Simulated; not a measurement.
Q: Each is relaxed and computed with an electronic-structure code at the r²SCAN level (PAW). Which is the only metal?
A) SiC, 6H polytype
B) K2PdC2, P-3m1 (K on 2d, Pd on 1a, C on 2c)
C) Y2CI2, P-3m1 (Y on 2d, C on 1a, I on 2d)
D) Mo2C, P-3m1 (Mo on 2d, C on 1b)

A: D, Mo2C, P-3m1 (Mo on 2d, C on 1b). Mo2C: metal; Y2CI2: gap 0.85 eV (indirect); K2PdC2: gap 1.58 eV (indirect); SiC: gap 2.39 eV (indirect). 6H is one of the common polytypes of SiC at ambient conditions. Standing as an ambient phase not checked: Mo2C, P-3m1 (Mo on 2d, C on 1b); Y2CI2, P-3m1 (Y on 2d, C on 1a, I on 2d); K2PdC2, P-3m1 (K on 2d, Pd on 1a, C on 2c). Weakly bound layers, chains or molecules computed without a dispersion correction, so cells and soft constants are ill determined: Y2CI2, P-3m1 (Y on 2d, C on 1a, I on 2d). All cells were relaxed under the symmetry of their starts (and spin orders); stability against distortions was not tested throughout. Rows with no word on spin ran without spin polarisation. Scalar-relativistic: spin–orbit coupling is off unless named, which matters more the heavier the elements.

Potentials: the later of the program's two PAW sets.
